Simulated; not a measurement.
CuCl₂ in space group C2/m (No. 12; Cu on 2a, Cl on 4i) at seven volumes, PBE in a plane-wave PAW code, shape and atoms relaxed at each. One row is withheld.

| V (Å³/atom) | P (GPa) |
|---|---|
| 24.541 | ? |
| 25.350 | 0.19 |
| 26.159 | 0.06 |
| 26.968 | 0.00 |
| 27.777 | -0.06 |
| 28.586 | -0.09 |
| 29.395 | -0.12 |

### Question
Fit the shown pressures and predict the withheld one.

### Answer
Third-order Birch–Murnaghan: P = (3/2)B₀(x^(7/2) − x^(5/2))[1 + (3/4)(B′ − 4)(x − 1)] with x = (V₀/V)^(2/3). Least squares on the six rows gives V₀ = 26.894 Å³/atom, B₀ = 2.268 GPa, B′ = 11.35. At V = 24.541, x = 1.0629 and P = 0.34 GPa. The run itself gave 0.36 GPa.

The workflow started from an entry of the Crystallography Open Database (COD). Its standing as an ambient phase is unchecked. Symmetry was held in the PBE relaxation; whether a distortion lowers the energy is not shown. No spin polarisation was allowed. The volume lies over 15 % above that of the usual cell of this phase: another minimum, or an error of the functional. A crystal of weakly bound chains computed without a dispersion correction: the cell and the soft elastic constants depend strongly on that.

Potentials: the later of the program's two PAW sets.
